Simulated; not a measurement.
## Zn₃P: what symmetry allows forces and stress to be

```yaml
crystal:
  lattice:
    - [3.97552, 0.00000, 0.00000]
    - [0.00000, 3.97552, 0.00000]
    - [0.00000, 0.00000, 3.97552]
  atoms:
    - { symbol: Zn, position: [0.00000, 0.50000, 0.50000] }
    - { symbol: Zn, position: [0.50000, 0.00000, 0.50000] }
    - { symbol: Zn, position: [0.50000, 0.50000, 0.00000] }
    - { symbol: P, position: [0.05660, 0.00000, 0.00000] }
```

Method: DFT PBE, scalar-relativistic, plane waves, PAW.

Cutoff 420 eV; k points 10×10×10 on the computed 4-atom cell (Γ-centred); Gaussian smearing, width 0.10 eV; no spin polarisation.

This distorted cell has space group P4mm, with 8 operations.

Task: Without a calculation: in which directions can each atom feel a force?

Result: A force must be left unchanged by every operation that keeps its atom in place, so it lies in the space that those operations leave fixed. Atoms that the group maps onto each other feel forces of one size.
| atom | site symmetry | operations at the site | equivalent to atom | allowed force (Cartesian) |
| --- | --- | --- | --- | --- |
| Zn1 | 4mm | 8 | 1 | along (1.00, 0.00, 0.00) |
| Zn2 | 2mm. | 4 | 2 | along (1.00, 0.00, 0.00) |
| Zn3 | 2mm. | 4 | 2 | along (1.00, 0.00, 0.00) |
| P4 | 4mm | 8 | 4 | along (1.00, 0.00, 0.00) |

That leaves 3 independent force components of 12, tied by 1 condition that the forces sum to zero, so 2 remain. A relaxation in this cell that keeps the symmetry moves the atoms in these directions alone.

Task: And the stress tensor?

Result: It must be invariant under the point group, which leaves 2 independent components: yz, xz, xy vanish; yy = zz.

Task: Do the computed values obey this?

Result: Yes. Forces (eV/Å):
```
Zn1 -0.352  0.000  0.000
Zn2  0.137  0.000  0.000
Zn3  0.137  0.000  0.000
P4   0.077  0.000  0.000
```

Stress (GPa, compression positive, xx yy zz yz xz xy): 0.38 -0.43 -0.43 0.00 0.00 0.00. The program imposes the same operations on density, forces and stress, so this confirms the analysis and is no independent test of the calculation.

Run time: the PBE single point behind this (4 atoms in its input) took 24 s on one thread (processor not recorded). The program was a development build.
